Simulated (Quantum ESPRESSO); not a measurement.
Kohn-Sham bands of SiC (P3m1)

```
CELL_PARAMETERS angstrom
      3.07653     0.00000     0.00000
     -1.53826     2.66435     0.00000
      0.00000     0.00000    12.58370
ATOMIC_POSITIONS crystal
  Si 0.00000 0.00000 0.39973
  Si 0.00000 0.00000 0.80008
  Si 0.33333 0.66667 0.00008
  Si 0.66667 0.33333 0.19991
  Si 0.33333 0.66667 0.59978
  C  0.00000 0.00000 0.95044
  C  0.66667 0.33333 0.35002
  C  0.33333 0.66667 0.15011
  C  0.00000 0.00000 0.54973
  C  0.33333 0.66667 0.75011
```

Structure: Materials Project mp-568619, symmetrised, not relaxed again. COD (Crystallography Open Database) has the formula in 5 space groups, this one among them (matched by group alone). Computed values, not measurements, from PBEsol: Quantum ESPRESSO (norm-conserving PseudoDojo potentials, cutoff 66 Ry, no spin polarisation, no spin-orbit coupling) on a Γ-centred 6×6×4 mesh, then Wannier90. Density: 12×12×4 mesh, Gaussian smearing 0.01 Ry.

**Question.** List the Kohn-Sham levels between −8 and 4.6 eV relative to the valence-band maximum at the high-symmetry points, as a band run of pw.x on that density gives them (levels within 2 meV counted together).

**Answer.** 
```csv
point,k (reciprocal lattice),levels (eV)
Γ,0.000 0.000 0.000,"-7.66, -7.60, -3.22, -3.21, -1.15 (×2), -1.02 (×2), -0.49 (×2), -0.46 (×2), -0.05, 0.00 (×2)"
M,0.500 0.000 0.000,"-7.58, -7.40, -7.05, -4.32, -3.77, -3.69, -3.29, -2.70, -2.69, -2.67, -1.45, -1.44, -1.39, 1.84, 2.79, 3.03, 4.02"
K,0.333 0.333 0.000,"-7.63, -7.62, -7.32, -6.72, -6.70, -6.49, -5.50, -5.47, -5.23, -4.68, -3.00, -3.00, -2.57, -2.44, -2.42, 2.84, 4.33, 4.38"
A,0.000 0.000 0.500,"-5.56, -5.55, -1.19 (×2), -1.10, -1.05, -0.84 (×2), -0.81 (×2), -0.18 (×2), -0.10 (×2)"
L,0.500 0.000 0.500,"-7.17, -6.61, -4.93, -4.16, -3.16, -3.10, -2.73, -2.52, -2.07, -2.06, -1.78, -1.12, 1.63, 2.76, 3.40, 4.10, 4.54"
H,0.333 0.333 0.500,"-7.50, -7.49, -7.36, -7.01, -7.00, -6.26, -5.72, -5.12, -5.09, -4.22, -3.61, -3.61, -2.77, -1.99, -1.98, 3.28, 3.95, 3.98, 4.52"
```
